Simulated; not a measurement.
LiBr (rock salt, Fm-3m) under volume change, PBE in a plane-wave PAW code, scaled uniformly.

| V (Å³/atom) | E − E(relaxed) (meV/atom) | P (GPa) | gap on the k-mesh (eV) |
|---|---|---|---|
| 19.038 | 16.1 | 2.98 | 5.35 |
| 19.666 | 6.8 | 1.82 | 5.19 |
| 20.293 | 1.6 | 0.84 | 5.05 |
| 20.921 | 0.0 | 0.00 | 4.91 |
| 21.549 | 1.4 | -0.71 | 4.79 |
| 22.176 | 5.4 | -1.32 | 4.68 |
| 22.804 | 11.6 | -1.84 | 4.57 |

Task: What does a third-order Birch–Murnaghan fit give for V₀, B₀ and B′?

Result: V₀ = 20.92 Å³/atom, B₀ = 25.7 GPa, B′ = 4.4.

Task: How does the gap respond to pressure near equilibrium?

Result: dE_g/d ln V ≈ -4.3 eV, so dE_g/dP = −(dE_g/d ln V)/B₀ ≈ 170 meV/GPa (for the gap sampled on this mesh).

Symmetry was held in the PBE relaxation. Scalar-relativistic: spin–orbit coupling is off unless named, which matters more the heavier the elements.

Potentials: the later of the program's two PAW sets.
